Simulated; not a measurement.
Input and command of a plane-wave DFT calculation:

```yaml
crystal:
  lattice:
    - [-2.2282490878, 2.2282490878, 7.554451251]
    - [2.2282490878, -2.2282490878, 7.554451251]
    - [2.2282490878, 2.2282490878, -7.554451251]
  atoms:
    - { symbol: Cs, position: [0.0, 0.0, 0.0] }
    - { symbol: K, position: [0.25, 0.75, 0.5] }
    - { symbol: Mn, position: [0.75, 0.25, 0.5], spin: 4.44 }
    - { symbol: S, position: [0.6571381053, 0.6571381053, 0.0], spin: 0.12 }
    - { symbol: S, position: [0.3428618947, 0.3428618947, 0.0], spin: 0.12 }
basis:
  ecutwfc: 420
kpoints:
  mp_grid: { grid: [6, 6, 6] }
hamiltonian:
  xc: pbe
  dispersion: d3bj
scf:
  occupations: { method: gaussian, width: 0.1 }
  lower_state_search: "off"
output:
  forces: true
  stress: true
  eigenvalues: true
  populations: true
magnetization:
  spin_polarized: true
```

```bash
dft run input.yaml --threads 2 --pin off --max-ram 5120MiB --backend cpu --events-out ev --progress --plain --runs-dir out
```

Processor: Arm Neoverse V2, 2 threads, on a host shared with other jobs.

**Question.** Estimate time, memory and problem size.

**Answer.** About 23 s on 2 threads of Arm Neoverse V2 (shared host), peak memory 0.52 GiB. It solves 30 bands at 30 k points (the mesh reduced by the symmetry that the task leaves, which can be less than the crystal's) with about 2953 plane waves, in 15 SCF iterations.
